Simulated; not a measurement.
Input for the program (plane-wave DFT, PAW):

```yaml
crystal:
  lattice:
    - [6.804068294, -0.2726562396, -0.0031355468]
    - [-3.6381613769, 5.7666638544, 0.1044602138]
    - [-0.0015173822, 0.0574955924, 3.1201337305]
  atoms:
    - { symbol: Nb, position: [0.4060511398, 0.4045827872, 0.4902020733] }
    - { symbol: Nb, position: [0.6000839418, 0.0042773551, 0.4945402024] }
    - { symbol: Nb, position: [0.0041665055, 0.5991440172, 0.502637437] }
    - { symbol: Si, position: [0.6618212749, 0.3326913066, 0.0025131439] }
    - { symbol: Si, position: [0.3326958003, 0.6671579272, -0.000124293] }
    - { symbol: Si, position: [-0.0011267964, 0.0012467855, 0.5097767059] }
    - { symbol: Re, position: [0.7414849489, 0.7396657159, -0.000621465] }
    - { symbol: Re, position: [0.2601276714, -0.0038809586, -0.0020068773] }
    - { symbol: Re, position: [-0.0053030191, 0.2551150639, 0.0030800413] }
basis:
  ecutwfc: 420
kpoints:
  mp_grid: { grid: [6, 6, 10] }
hamiltonian:
  xc: pbe
scf:
  occupations: { method: gaussian, width: 0.1 }
output:
  forces: true
  stress: true
  eigenvalues: true
```

Run as
```bash
dft run input.yaml --threads 2 --pin off --max-ram 3584MiB --backend cpu --events-out ev --progress --plain --runs-dir out
```

Computed with DFT PBE, scalar-relativistic, plane waves, PAW.

From the run's log, abridged (iterations and final results):

```
SCF iter   1: F=—  HF=-48170.463304 eV  |F-HF|=—  |Δ(HF+E_count)|=         —  Δρ=7.41e-3  dr2=7.92e-2  ethr=1.77e-3  ⟨swp⟩=5.9  Hψ=38480  notcnv=0
SCF iter   2: F=—  HF=-48170.455109 eV  |F-HF|=—  |Δ(HF+E_count)|=   8.19e-3  Δρ=4.05e-3  dr2=2.23e-2  ethr=8.25e-5  ⟨swp⟩=1.0  Hψ=12333  notcnv=0
SCF iter   3: F=—  HF=-48170.452185 eV  |F-HF|=—  |Δ(HF+E_count)|=   2.92e-3  Δρ=5.16e-4  dr2=2.50e-4  ethr=2.32e-5  ⟨swp⟩=2.0  Hψ=14326  notcnv=0
SCF iter   4: F=—  HF=-48170.452161 eV  |F-HF|=—  |Δ(HF+E_count)|=   2.40e-5  Δρ=8.68e-5  dr2=1.09e-5  ethr=2.60e-7  ⟨swp⟩=2.0  Hψ=16117  notcnv=0
SCF iter   5: F=—  HF=-48170.452156 eV  |F-HF|=—  |Δ(HF+E_count)|=   5.29e-6  Δρ=2.51e-5  dr2=7.43e-7  ethr=1.14e-8  ⟨swp⟩=2.3  Hψ=13366  notcnv=0
SCF iter   6: F=-48170.452155 eV  HF=-48170.452156 eV  |F-HF|=1.42e-8  |Δ(HF+E_count)|=   4.60e-8  Δρ=3.89e-6  dr2=2.49e-8  ethr=1.04e-10  ⟨swp⟩=8.9  Hψ=41206  notcnv=0
SCF 1 converged in 6 iterations: F = -48170.452155 eV  dr2 = 2.49e-8
SCF converged after 6 iterations
Free energy (F): -48170.452155 eV
Harris-Foulkes:  -48170.452156 eV  (|F-HF|=1.42e-8)
Internal energy: -48170.421590 eV  (E = F + TS)
E sigma→0 (E₀):  -48170.436873 eV
Entropy (-TS):   -0.030565 eV (-3.396 meV/atom)
Fermi energy:    21.812883 eV
--- Per-component energies (eV) ---
  E_band       = -256.811265
  E_kinetic    = 2994.072432
  E_local      = -4872.759069  (includes V_loc(G=0)·N_el)
  E_nonlocal   = 585.847698
  E_hartree    = 1762.714855
  E_xc         = -1929.727260
  E_vxc        = -1725.441666  (∫ρ·V_xc dr)
  E_paw        = -36739.018271  (= ΣΔE_a)
  E_vpaw       = -763.958914  (= ΣTr[D̂ρ^β])
  E_aug_tail   = -0.000183  (compensation charges beyond the density's cutoff)
  E_ewald      = -9971.551791
  E_smearing   = -0.030565  (= −TS)
--- Forces (eV/Å), atoms counted from 1 ---
  atom   1  Nb    -0.49004597    -0.25454006     0.63354480
  atom   2  Nb     0.25360425    -0.43433413     0.29715296
  atom   3  Nb    -0.55892147    -0.06415451    -0.12519959
  atom   4  Si     0.57687919     0.40603123    -0.21950593
  atom   5  Si     0.39851032    -0.16178099    -0.02573932
  atom   6  Si     0.98398304     0.63377748    -1.17564456
  atom   7  Re    -0.79097775    -1.07645359     0.68583021
  atom   8  Re    -0.49821191     0.09822779     0.21737253
  atom   9  Re     0.12517942     0.85323399    -0.28780833
--- Stress (GPa, compression-positive) ---
       33.937682      14.508651      -1.081433
       14.508651      51.141166      -9.808709
       -1.081433      -9.808708      43.580988
  P = ⅓ Tr σ = 42.8866 GPa (428.866 kbar)
--- Band table (eV; the first three rows and the last of 184) ---
  k-point 0: bands = ["-58.1917", "-58.1859", "-58.1537", "-33.4254", "-33.2323", "-33.2142", "-20.4533", "-20.2839", "-20.2438", "-20.1762", "-20.1728", "-20.1494", "-20.1364", "-20.1141", "-20.0760", "-9.7524", "-9.6468", "-9.5994", "-9.4571", "-9.4173", "-9.3599", "-9.3146", "-9.1659", "-9.1534", "9.3209", "11.4766", "12.4679", "14.6612", "14.8102", "15.7020", "15.8185", "16.0591", "16.6702", "16.7532", "17.1830", "18.0133", "18.1476", "18.3104", "18.3513", "18.4537", "18.7891", "19.5524", "19.7578", "20.1243", "20.1434", "20.9661", "21.1102", "21.4789", "22.0504", "22.3035", "22.4481", "22.6766", "22.7522", "23.1109", "23.2927", "23.3123", "23.7342", "24.1280"]
  k-point 1: bands = ["-58.1910", "-58.1852", "-58.1530", "-33.4214", "-33.2283", "-33.2100", "-20.4504", "-20.2830", "-20.2461", "-20.1915", "-20.1727", "-20.1661", "-20.1543", "-20.1168", "-20.0739", "-9.7471", "-9.6415", "-9.5917", "-9.4528", "-9.4125", "-9.3637", "-9.3533", "-9.2144", "-9.1982", "9.5074", "11.5896", "12.4749", "14.8215", "14.9731", "15.8749", "15.9996", "16.1488", "16.6988", "16.8191", "17.0318", "17.8223", "17.9585", "18.0880", "18.2112", "18.3780", "18.4781", "19.5454", "19.7013", "19.7884", "20.1709", "20.7256", "21.3983", "21.6543", "21.8094", "22.2893", "22.4889", "22.7142", "22.8200", "23.0601", "23.2460", "23.7225", "24.0329", "24.1576"]
  k-point 2: bands = ["-58.1891", "-58.1834", "-58.1512", "-33.4109", "-33.2179", "-33.1991", "-20.4429", "-20.2816", "-20.2625", "-20.2280", "-20.2157", "-20.2037", "-20.1647", "-20.1144", "-20.0681", "-9.7332", "-9.6285", "-9.5716", "-9.4784", "-9.4399", "-9.4001", "-9.3556", "-9.3330", "-9.3136", "10.0356", "11.8973", "12.4864", "15.1992", "15.3313", "16.0316", "16.3291", "16.3593", "16.5293", "16.7127", "16.9613", "17.7211", "17.7543", "17.8666", "17.9228", "18.0429", "18.3444", "19.1114", "19.4445", "19.7111", "19.7952", "20.1774", "20.8369", "22.0771", "22.3657", "22.5402", "22.7545", "22.9781", "23.0539", "23.1608", "23.4230", "23.7015", "23.9440", "24.1932"]
  k-point 183: bands = ["-58.1840", "-58.1787", "-58.1463", "-33.3832", "-33.1904", "-33.1705", "-20.4289", "-20.3822", "-20.3550", "-20.3348", "-20.2661", "-20.2318", "-20.1537", "-20.1039", "-20.0515", "-9.7731", "-9.6640", "-9.6522", "-9.6147", "-9.5998", "-9.5401", "-9.4177", "-9.3630", "-9.3262", "11.9752", "12.3854", "12.8907", "13.8265", "15.1405", "15.4645", "16.4148", "16.5232", "16.9402", "16.9670", "17.0625", "17.3967", "17.5379", "18.1469", "18.4623", "18.5438", "18.6297", "18.8439", "19.1647", "19.3529", "19.6364", "19.9902", "20.4088", "21.8308", "22.7300", "23.1877", "23.3815", "23.4812", "23.5602", "23.6494", "23.8832", "24.5996", "24.6919", "25.1513"]
```

The run converged.

It took 34 s on 2 threads of Intel(R) Xeon(R) 6975P-C (Granite Rapids), on a shared host, peak memory 1.1 GiB.

Spin–orbit coupling is left out, which can shift energies with elements as heavy as these.